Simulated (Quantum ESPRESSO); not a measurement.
Field gradients of LiHF2 from the PAW reconstruction of the field gradient on a scalar-relativistic PBE ground state (a modified build of Quantum ESPRESSO, JTH datasets). The input of pw.x:

```
&CONTROL
  calculation = 'scf'
  prefix = 'x'
  pseudo_dir = './pseudo'
  outdir = './out'
  tprnfor = .true.
/
&SYSTEM
  ibrav = 0
  nat = 4
  ntyp = 3
  ecutwfc = 60
  ecutrho = 240
  occupations = 'fixed'
  nbnd = 13
/
&ELECTRONS
  conv_thr = 1e-11
/
ATOMIC_SPECIES
Li 6.940 Li.GGA_PBE-JTH.UPF
H 1.008 H.GGA_PBE-JTH.UPF
F 18.998 F.GGA_PBE-JTH.UPF
CELL_PARAMETERS angstrom
    2.522020050000    -1.565598000000     0.000000000000
    2.522020050000     1.565598000000     0.000000000000
   -2.501675550000     0.000000000000     4.159505790000
ATOMIC_POSITIONS crystal
Li     0.000000000000     0.000000000000     0.000000000000
H      0.000000000000     0.000000000000     0.500000000000
F      0.211044312600     0.211044312600     0.754055667300
F      0.788955687400     0.788955687400     0.245944332700
K_POINTS automatic
9 9 5 0 0 0
```
The cell was made here from a computed Materials Project entry: strained by +2 % along the unique axis and by -1 % across it, atoms relaxed (PBE without dispersion, pw.x of Quantum ESPRESSO, symmetry kept). The parent is LiHF2 in C2/m; whether this form has been observed was not checked. Stability against distortions was not tested.

Vzz is the sum of three terms, each taken along its main axis: the smooth valence density, the ions (nucleus and frozen core) with the augmentation charges of all other spheres, and the all-electron minus smooth density in the atom's own sphere. The split hangs on the datasets.  Cores are frozen. Against all-electron runs on small test molecules, this scheme's |Vzz| missed by −3 to +1 % on H, −6 to +4 % (−29 % in KF) on F.

| site | smooth valence density | ions and other spheres | own sphere | Vzz (a.u.) |
|---|---|---|---|---|
| H (atom 2) | -2.143 | 2.237 | [?] | [?] |
| F (atoms 3, 4) | -0.068 | 0.255 | [?] | [?] |

Q: Fill in the missing entries.

A: 
- H (atom 2), own sphere: -0.007
- H (atom 2), Vzz (a.u.): 0.086
- F (atoms 3, 4), own sphere: 0.874
- F (atoms 3, 4), Vzz (a.u.): 1.062
